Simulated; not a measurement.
Input file for the program:

Input:
```yaml
crystal:
  lattice:
    - [3.9897, 0.0, 0.0]
    - [0.0, 3.9897, 0.0]
    - [0.0, 0.0, 3.9897]
  atoms:
    - { symbol: K, position: [0.5, 0.5, 0.5] }
    - { symbol: Mg, position: [0.0, 0.0, 0.0] }
    - { symbol: F, position: [0.5, 0.0, 0.0] }
    - { symbol: F, position: [0.0, 0.5, 0.0] }
    - { symbol: F, position: [0.0, 0.0, 0.5] }
kpoints:
  mp_grid: { grid: [6, 6, 6] }
basis: { xc_grid: 2 }
hamiltonian:
  xc: pbe
  pseudopotentials: { kind: paw }
scf:
  occupations: { method: gaussian, width: 0.05 }
relax:
  f_tol: 0.02
  max_steps: 150
  cell: {}
output: { eigenvalues: true }
```

Output (shortened):

```
Pseudopotential: K, paw, valence charge 9
Pseudopotential: Mg, paw, valence charge 10
Pseudopotential: F, paw, valence charge 7
Functional definition: PBE
Crystal: 5 atoms, lattice volume = 63.507 Å³
Basis set: ecut = 420 eV, 1237 PW (Γ), exchange–correlation on 54×54×54 points (8 copies of the dense FFT grid, shifted against one another)
Bands: 25, of which v1, the nominal top of the filled ones, is band 20 counted from 1 (19 counted from 0)
Symmetry: 48 space group operations
Space group: Pm-3m (ITA 221), of the structure as read, at distance tolerance 4.0e-5 Å
k-points: 20 of 216
SCF 1 converged in 6 iterations: F = -5894.703522 eV  dr2 = 5.97e-9
relax step   1: F+E_penalty+E_count = -5894.70352162 eV  Δ(F+E_penalty+E_count) = +0.000e0 eV  max|allowed force component| = 0.0 eV/Å  Δτ_max = 0.0000 Å  P = +3.547 GPa  Ω = 63.507 Å³  (6 SCF iters, dr2 threshold 1.00e-7 eV, accepted)
Crystal: 5 atoms, lattice volume = 64.868 Å³
Basis set: ecut = 420 eV, 1309 PW (Γ), exchange–correlation on 54×54×54 points (8 copies of the dense FFT grid, shifted against one another)
SCF 2 converged in 5 iterations: F = -5894.721387 eV  dr2 = 1.80e-7
relax step   2: F+E_penalty+E_count = -5894.72138706 eV  Δ(F+E_penalty+E_count) = -1.787e-2 eV  max|allowed force component| = 0.0 eV/Å  Δτ_max = 0.0000 Å  P = +1.725 GPa  Ω = 64.868 Å³  energy of the carried Pulay correction = -4.415e-3 eV  (5 SCF iters, dr2 …
Crystal: 5 atoms, lattice volume = 66.210 Å³
SCF 3 converged in 5 iterations: F = -5894.724556 eV  dr2 = 1.72e-7
relax step   3: F+E_penalty+E_count = -5894.72455620 eV  Δ(F+E_penalty+E_count) = -3.169e-3 eV  max|allowed force component| = 0.0 eV/Å  Δτ_max = 0.0000 Å  P = +0.071 GPa  Ω = 66.210 Å³  energy of the carried Pulay correction = -8.680e-3 eV  (5 SCF iters, dr2 …
Crystal: 5 atoms, lattice volume = 66.269 Å³
SCF 4 converged in 5 iterations: F = -5894.724385 eV  dr2 = 6.71e-9
relax step   4: F+E_penalty+E_count = -5894.72438477 eV  Δ(F+E_penalty+E_count) = +1.714e-4 eV  max|allowed force component| = 0.0 eV/Å  Δτ_max = 0.0000 Å  P = +0.002 GPa  Ω = 66.269 Å³  energy of the carried Pulay correction = -8.865e-3 eV  (5 SCF iters, dr2 …
Crystal: 5 atoms, lattice volume = 66.269 Å³
Basis set: ecut = 420 eV, 1309 PW (Γ), exchange–correlation on 60×60×60 points (8 copies of the dense FFT grid, shifted against one another)
SCF 5 converged in 7 iterations: F = -5894.736964 eV  dr2 = 1.83e-12
relax step   5: F+E_penalty+E_count = -5894.73696394 eV  Δ(F+E_penalty+E_count) = -1.258e-2 eV  max|allowed force component| = 0.0 eV/Å  Δτ_max = 0.0000 Å  P = +0.376 GPa  Ω = 66.269 Å³  stress off target by 3.76e-1 GPa  SCF on the basis re-selected at this …
Crystal: 5 atoms, lattice volume = 66.590 Å³
SCF 6 converged in 4 iterations: F = -5894.736384 eV  dr2 = 2.48e-7
relax step   6: F+E_penalty+E_count = -5894.73638419 eV  Δ(F+E_penalty+E_count) = +5.798e-4 eV  max|allowed force component| = 0.0 eV/Å  Δτ_max = 0.0000 Å  P = +0.039 GPa  Ω = 66.590 Å³  energy of the carried Pulay correction = -9.933e-4 eV  (4 SCF iters, dr2 …
Crystal: 5 atoms, lattice volume = 66.590 Å³
SCF 7 converged in 6 iterations: F = -5894.737314 eV  dr2 = 1.86e-11
relax step   7: F+E_penalty+E_count = -5894.73731371 eV  Δ(F+E_penalty+E_count) = -9.295e-4 eV  max|allowed force component| = 0.0 eV/Å  Δτ_max = 0.0000 Å  P = +0.051 GPa  Ω = 66.590 Å³  stress off target by 5.14e-2 GPa  SCF on the basis re-selected at this …
Crystal: 5 atoms, lattice volume = 66.639 Å³
SCF 8 converged in 5 iterations: F = -5894.737172 eV  dr2 = 2.18e-9
relax step   8: F+E_penalty+E_count = -5894.73717179 eV  Δ(F+E_penalty+E_count) = +1.419e-4 eV  max|allowed force component| = 0.0 eV/Å  Δτ_max = 0.0000 Å  P = +0.001 GPa  Ω = 66.639 Å³  energy of the carried Pulay correction = -1.500e-4 eV  (5 SCF iters, dr2 …
Crystal: 5 atoms, lattice volume = 66.639 Å³
SCF 9 converged in 8 iterations: F = -5894.737346 eV  dr2 = 1.62e-11
relax step   9: F+E_penalty+E_count = -5894.73734567 eV  Δ(F+E_penalty+E_count) = -1.739e-4 eV  max|allowed force component| = 0.0 eV/Å  Δτ_max = 0.0000 Å  P = +0.003 GPa  Ω = 66.639 Å³  stress off target by 2.71e-3 GPa  SCF on the basis re-selected at this …
SCF converged after 8 iterations
Free energy (F): -5894.737346 eV
Harris-Foulkes:  -5894.737346 eV  (|F-HF|=1.09e-11)
Internal energy: -5894.737346 eV  (E = F + TS)
E sigma→0 (E₀):  -5894.737346 eV
Fermi energy:    5.860225 eV
--- Per-component energies (eV) ---
  E_band       = -519.877963
  E_kinetic    = 954.692420
  E_local      = -3803.306544  (includes V_loc(G=0)·N_el)
  E_nonlocal   = 327.678501
  E_hartree    = 1384.719640
  E_xc         = -406.635948
  E_vxc        = -513.091814  (∫ρ·V_xc dr)
  E_paw        = -1676.129575  (= ΣΔE_a)
  E_vpaw       = -255.296066  (= ΣTr[D̂ρ^β])
  E_aug_tail   = 0.006324  (compensation charges beyond the density's cutoff)
  E_ewald      = -2675.762163
  E_smearing   =  0.000000  (= −TS)
  E_closure    = 0.000000  (closes the sum)
  Σ components = -5894.737346   (vs F -5894.737346, Δ=0.00e0)
--- Forces (eV/Å), atoms counted from 1 ---
  atom   1  K      0.00000000     0.00000000     0.00000000
  atom   2  Mg     0.00000000     0.00000000     0.00000000
  atom   3  F      0.00000000     0.00000000     0.00000000
  atom   4  F      0.00000000     0.00000000     0.00000000
  atom   5  F      0.00000000     0.00000000     0.00000000
  max |Σ_I F_I| component: 0.0 eV/Å
--- Stress (GPa, compression-positive) ---
        0.002714       0.000000       0.000000
        0.000000       0.002714       0.000000
        0.000000       0.000000       0.002714
  P = ⅓ Tr σ = 0.0027 GPa (0.027 kbar)
--- Band table (eV; the first three rows and the last of 20) ---
  k-point 0: bands = ["-68.6405", "-35.4009", "-35.4009", "-35.4009", "-23.3674", "-17.6003", "-17.0141", "-17.0141", "-6.8526", "-6.8526", "-6.8526", "0.0865", "0.0865", "0.0865", "1.8040", "1.8040", "1.8040", "2.0613", "2.0613", "2.0613", "9.3400", …
  k-point 1: bands = ["-68.6405", "-35.4022", "-35.4008", "-35.4008", "-23.3622", "-17.5705", "-17.0438", "-17.0124", "-6.8522", "-6.8417", "-6.8417", "0.1066", "0.1188", "0.1188", "1.7479", "1.7527", "1.7527", "1.8218", "2.0139", "2.0139", "9.8047", …
  k-point 2: bands = ["-68.6405", "-35.4049", "-35.4008", "-35.4008", "-23.3517", "-17.4994", "-17.1145", "-17.0089", "-6.8516", "-6.8198", "-6.8198", "0.1901", "0.1901", "0.1973", "1.3263", "1.6383", "1.6396", "1.6396", "1.9248", "1.9248", "10.9523", …
  k-point 19: bands = ["-68.6404", "-35.4059", "-35.4059", "-35.4059", "-23.3204", "-17.1597", "-17.1597", "-17.1597", "-7.0066", "-7.0066", "-7.0066", "-1.3265", "0.7983", "0.7983", "0.7983", "1.3136", "1.3136", "2.3801", "2.3801", "2.3801", "12.6406", …
--- Relaxed structure (6 steps of the walk, 6 accepted, 3 SCFs on fresh bases) ---
  F+E_penalty+E_count = -5894.73734567 eV   max|allowed force component| = 0.0 eV/Å   (the final SCF, on the basis selected at the relaxed cell)
  cell:  # Å, volume = 66.6389 Å³
    - [4.054237434889534, 0.0, 0.0]
    - [0.0, 4.054237434889534, 0.0]
    - [0.0, 0.0, 4.054237434889534]
  atoms:
    - { symbol: K, position: [0.49999999999999994, 0.49999999999999994, 0.49999999999999994] }
    - { symbol: Mg, position: [0.0, 0.0, 0.0] }
    - { symbol: F, position: [0.49999999999999994, 0.0, 0.0] }
    - { symbol: F, position: [0.0, 0.49999999999999994, 0.0] }
    - { symbol: F, position: [0.0, 0.0, 0.49999999999999994] }
```

Cost: very roughly 26 core-seconds on shared cores.

The PBE relaxation kept the symmetry of its start.

Potentials: the later of the program's two PAW sets.

The program is a plane-wave DFT code.
